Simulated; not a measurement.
## YRh2 as a host for H

Computed with an electronic-structure code, DFT PBE, scalar-relativistic, plane waves, PAW.

Plane waves to 420 eV, a k mesh through Γ of 8×8×8 on the computed 6-atom cell and Gaussian smearing (0.10 eV); no spin polarisation for the host; each changed cell takes a mesh and smearing chosen by its own gap and starts from the host's moments or customary ones, or runs without spin. Cells and atoms are relaxed to the nearest stationary point that keeps the symmetry of their start (forces under 0.02 to 0.04 eV/Å, stress under 0.1 to 0.2 GPa); energies are at zero smearing, without zero-point or thermal terms.

Relaxed host (gap on the mesh 0 eV):

```
Y Rh
1.0
     0.00000    3.77314    3.77314
     3.77314    0.00000    3.77314
     3.77314    3.77314    0.00000
Y Rh
2 4
Cartesian
  0.0000 0.0000 0.0000
  1.8866 1.8866 1.8866
  4.7164 4.7164 4.7164
  4.7164 2.8299 2.8299
  2.8299 2.8299 4.7164
  2.8299 4.7164 2.8299
```

Cases: (1) 2 H in a 1×1×1 repeat of the cell, at (0.500 0.500 0.500), (0.750 0.750 0.750) in fractions of that repeat, 1.63 Å from the nearest atom of the relaxed host; (2) 1 H in a 1×1×1 repeat of the cell, at (0.500 0.500 0.500) in fractions of that repeat, 1.63 Å from the nearest atom of the relaxed host; (3) 1 H in a 1×1×1 repeat of the cell, at (0.500 0.833 0.833) in fractions of that repeat, 1.63 Å from the nearest atom of the relaxed host; (4) 1 H in a 1×1×1 repeat of the cell, at (0.278 0.278 0.611) in fractions of that repeat, 1.63 Å from the nearest atom of the relaxed host.

Question: Give the energy per H taken from half an H2 molecule (negative: uptake is favourable), the swelling and the final surroundings.

Answer:
```json
{"case": "1", "formula": "YHRh2", "energy per H (eV)": "0.32", "ΔV (%)": "+12.2", "principal strains (%)": "+3.9 +3.9 +3.9", "nearest host atoms of the first H": "4 (Rh) from 1.70 Å"}
{"case": "2", "formula": "Y2HRh4", "energy per H (eV)": "0.24", "ΔV (%)": "+5.9", "principal strains (%)": "+1.9 +1.9 +1.9", "nearest host atoms of the first H": "4 (Rh) from 1.73 Å"}
{"case": "3", "formula": "Y2HRh4", "energy per H (eV)": "0.01", "ΔV (%)": "+3.9", "principal strains (%)": "+1.6 +1.1 +1.1", "nearest host atoms of the first H": "3 (Rh) from 1.76 Å"}
{"case": "4", "formula": "Y2HRh4", "energy per H (eV)": "0.11", "ΔV (%)": "+3.5", "principal strains (%)": "+2.5 +1.4 -0.3", "nearest host atoms of the first H": "2 (Rh) from 1.72 Å"}
```

Each ion keeps what symmetry its start has, so a lower place off a symmetric site can be missed, above all for H.

Relaxed structure of case 3, the lowest per ion:

```cif
data_structure
_symmetry_space_group_name_H-M 'R3m:H'
_symmetry_Int_Tables_number 160
_cell_length_a 5.3951
_cell_length_b 5.3951
_cell_length_c 13.2800
_cell_angle_alpha 90.000
_cell_angle_beta 90.000
_cell_angle_gamma 120.000
_cell_volume 334.75
loop_
_atom_site_label
_atom_site_type_symbol
_atom_site_symmetry_multiplicity
_atom_site_Wyckoff_symbol
_atom_site_fract_x
_atom_site_fract_y
_atom_site_fract_z
_atom_site_occupancy
Y1 Y 3 a 0.00000 0.00000 0.00610 1
Y2 Y 3 a 0.00000 0.00000 0.25010 1
Rh1 Rh 9 b 0.49477 0.98954 0.12114 1
Rh2 Rh 3 a 0.33333 0.66667 0.28916 1
H1 H 3 a 0.66667 0.33333 0.17470 1
```

Cost: 5 runs of about 10 core-minutes in all, on Arm Neoverse V2 (shared hosts).